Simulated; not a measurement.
Given:

RbCaH$_{3}$:
```yaml
crystal:
  lattice:
    - [4.52650, 0.00000, 0.00000]
    - [0.00000, 4.52650, 0.00000]
    - [0.00000, 0.00000, 4.52650]
  atoms:
    - { symbol: Rb, position: [0.00000, 0.00000, 0.00000] }
    - { symbol: Ca, position: [0.50000, 0.50000, 0.50000] }
    - { symbol: H, position: [0.50000, 0.00000, 0.50000] }
    - { symbol: H, position: [0.00000, 0.50000, 0.50000] }
    - { symbol: H, position: [0.50000, 0.50000, 0.00000] }
```

This is the HSE06-relaxed structure.

Problem. All from the unnamed program at the HSE06 level (PAW), unless another level is named. Give the band gap.

Solution. 4.46 eV (direct).

Problem. Give the gap with spin–orbit coupling.

Solution. 4.45 eV (at the special points and the edges found without it).

Problem. Predict the valence-band maximum.

Solution. at M.

Space group Pm-3m (cubic perovskite). The workflow started from a Materials Project entry (that database holds measured and hypothetical structures alike); the Crystallography Open Database files this formula in space group No. 221, but the cells were not matched. Its standing as an ambient phase is unchecked. The HSE06 relaxation kept the symmetry of its start; its stability against distortions is not shown here. The hybrid was solved on a coarse mesh, the path and, where they were found, the r²SCAN edge points; its band edges are the extreme levels among these. Scalar-relativistic: spin–orbit coupling is off unless named, which matters more the heavier the elements.

Potentials: the later of the program's two PAW sets.
